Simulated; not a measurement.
Hf₂Ga (I4/mcm): electronic heat capacity and spin susceptibility from the density of states

Theory: DFT r2SCAN, scalar-relativistic, plane waves, PAW.

Plane waves to 500 eV, a k mesh through Γ of 8×8×8 on the computed 6-atom cell and Gaussian smearing (0.10 eV); no spin polarisation.

Relaxed cell: I4/mcm, a = 6.674 Å, b = 6.674 Å, c = 5.275 Å, α = 90.00°, β = 90.00°, γ = 90.00°, 6 atoms in the primitive cell. Whether it is the stable form of this composition wasn't checked.

The density of states at the Fermi level is 5.521 states/eV in the cell of 6 atoms (2 formula units; both spins, tetrahedra on a 12×12×12 mesh). Averaged over bins of 0.1 eV the density runs from 3.8 to 6.4 states/eV within 0.2 eV of the Fermi level, so the figure hangs on the exact place of that level.

Question: What Sommerfeld coefficient and Pauli susceptibility does this give?

Answer: Per formula unit N(E_F) = 2.760 states/eV. γ = (π²/3) k_B² N(E_F) N_A = 2.357 mJ/(mol K²) per state/eV, so γ = 6.5 mJ/(mol K²), a mole of formula units. χ_P = μ_B² N(E_F) N_A = 3.23×10⁻⁵ emu/mol per state/eV gives 8.9×10⁻⁵ emu/mol. This is the bare band result: a measured γ of the same phase is as a rule larger by a factor 1 + λ from phonons and spin fluctuations, the spin part of χ is larger by the Stoner factor, and a measured χ also holds orbital and core terms. N(E_F) at one energy is sensitive to the mesh where the density of states has sharp peaks.

Spin-orbit coupling is left out, which matters for the bands of heavy elements.

Run time: a run of the r2SCAN single point behind this (6 atoms in its input) needed 4.7 min of wall time on one thread of Arm Neoverse V2, with a peak memory of 1.4 GiB. Launch command: `dft run input.yaml --threads 1 --pin off --max-ram 2560MiB --backend cpu --events-out ev --progress --plain --runs-dir out`. The host was shared with other jobs. The program was a development build.
